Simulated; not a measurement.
An input:

Input:
```yaml
crystal:
  lattice:
    - [4.0857727737, 0.0, 0.0]
    - [0.0, 4.0857727737, 0.0]
    - [0.0, 0.0, 4.0857727737]
  atoms:
    - { symbol: Ti, position: [0.5, 0.0, 0.5] }
    - { symbol: Ti, position: [0.0, 0.5, 0.5] }
    - { symbol: Ti, position: [0.5, 0.5, 0.0] }
    - { symbol: Al, position: [0.0, 0.0, 0.0] }
    - { symbol: N, position: [0.5, 0.5, 0.5] }
kpoints:
  mp_grid: { grid: [10, 10, 10] }
  band_path:
    path:
      - [[0.0, 0.0, 0.0], [0.0, 0.5, 0.0], [0.5, 0.5, 0.0], [0.0, 0.0, 0.0], [0.5, 0.5, 0.5], [0.0, 0.5, 0.0]]  # Γ-X-M-Γ-R-X
      - [[0.5, 0.5, 0.5], [0.5, 0.5, 0.0]]  # R-M
    npoints: 18
basis: { xc_grid: 2 }
hamiltonian:
  xc: pbesol
  pseudopotentials: { kind: paw }
scf:
  n_extra_bands: 10
  convergence: { dr2_threshold: 0.0000000001 }
  occupations: { method: gaussian, width: 0.05 }
checkpoint: { write: metal.run }
output:
  forces: true
  stress: true
  eigenvalues: true
  cutoff_correction: 700 eV
  dos:
    e_range: [-15.0, 12.0]
    de: 0.05
    nscf_kmesh: { grid: [15, 15, 15] }
    projected: { site_lists: { cell: [Al, N, Ti] } }
```

Question: How many symmetry operations and irreducible k-points will the run report?

Answer: 48 operations, 56 of 1000 k-points.

Question: With a cutoff of 420 eV, how many plane waves at Γ?

Answer: 1357.

It took about 15 core-seconds (a rough figure) on shared server cores.

Space group Pm-3m (anti-perovskite). The first step of the workflow began from a Materials Project structure, measured or hypothetical; the Crystallography Open Database copy checked does not list it. Its standing as an ambient phase is unchecked. The PBEsol relaxation kept the symmetry of its start; of distortions, only those at the zone centre were tested. No spin polarisation was allowed.

Potentials: the later of the program's two PAW sets.

The program is a plane-wave DFT code.
